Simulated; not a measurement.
Task: Name crystals whose computed values (plane-wave PAW PBE) fall in these windows: gap (eV) 0.46 to 0.61; HSE06 gap (eV) 1.1 to 1.5; electron conductivity mass (mₑ) 0.056 to 0.073.

Result: 

```csv
crystal,gap (eV),HSE06 gap (eV),electron conductivity mass (mₑ)
"InGaP2, R3m (In on 3a, Ga on 3a, P on 3a, P on 3a)",0.53,1.32,0.064
```
Others may fit too.

Standing as an ambient phase not checked: InGaP2, R3m (In on 3a, Ga on 3a, P on 3a, P on 3a). Perhaps ordered models of mixed-site phases: InGaP2, R3m (In on 3a, Ga on 3a, P on 3a, P on 3a). The cell was relaxed under the symmetry of its start. Spin–orbit coupling is left out wherever it is not named.

Potentials: the later of the program's two PAW sets.
